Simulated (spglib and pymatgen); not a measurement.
# Y₂C: a form to analyse

```yaml
crystal:
  lattice:
    - [1.81014, 1.04508, 6.11692]
    - [-1.81014, 1.04508, 6.11692]
    - [0.00000, -2.09016, 6.11692]
  atoms:
    - { symbol: Y, position: [0.73975, 0.73975, 0.73975] }
    - { symbol: Y, position: [0.26025, 0.26025, 0.26025] }
    - { symbol: C, position: [0.00000, 0.00000, 0.00000] }
```

Compute the reciprocal basis b1, b2, b3 (a_i·b_j = 2π δ_ij).

rows in 1/Å:
```
 1.7356   1.0020   0.3424
-1.7356   1.0020   0.3424
 0.0000  -2.0040   0.3424
```

Zone volume 3.573 Å⁻³.

How many irreducible k-points remain of a Γ-centred 14×14×14 mesh, with time reversal?

288 of 2744.

Structure: Materials Project mp-1334, relaxed with DFT. Worked out with spglib and pymatgen to 0.01 Å.
